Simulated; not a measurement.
A starting guess for SiW₃:

```yaml
crystal:
  lattice:
    - [0.00000, 3.40746, 3.40746]
    - [3.40746, 0.00000, 3.40746]
    - [3.40746, 3.40746, 0.00000]
  atoms:
    - { symbol: Si, position: [0.00000, 0.00000, 0.00000] }
    - { symbol: W, position: [0.50000, 0.50000, 0.50000] }
    - { symbol: W, position: [0.25000, 0.25000, 0.25000] }
    - { symbol: W, position: [0.75000, 0.75000, 0.75000] }
```

Q: What pressure does PBEsol in a plane-wave PAW code find here?

A: -43.0 GPa.

Q: Cell and atoms are relaxed under the start's symmetry. What changes?

A: The volume shrinks by 25.1 % and the energy changes by -877 meV/atom; space group Fm-3m. Structure at the end of this first relaxation, on a coarse k-mesh:
```yaml
crystal:
  lattice:
    - [0.00000, 3.09460, 3.09460]
    - [3.09460, 0.00000, 3.09460]
    - [3.09460, 3.09460, 0.00000]
  atoms:
    - { symbol: Si, position: [0.00000, 0.00000, 0.00000] }
    - { symbol: W, position: [0.50000, 0.50000, 0.50000] }
    - { symbol: W, position: [0.25000, 0.25000, 0.25000] }
    - { symbol: W, position: [0.75000, 0.75000, 0.75000] }
```

The cell is a constructed one: a structure type filled with these elements; neither database checked (COD, Materials Project) lists it. Whether it is the stable phase at ambient conditions was not checked. Symmetry was held in the PBEsol relaxation; its stability against distortions is not shown here. The run is not spin-polarised. Scalar-relativistic: spin–orbit coupling is off unless named, which matters more the heavier the elements.

Potentials: the earlier of the program's two PAW sets. The files were generated under PBE; for other functionals the program regenerates the frozen cores, and for LDA and PBEsol the local potential too.
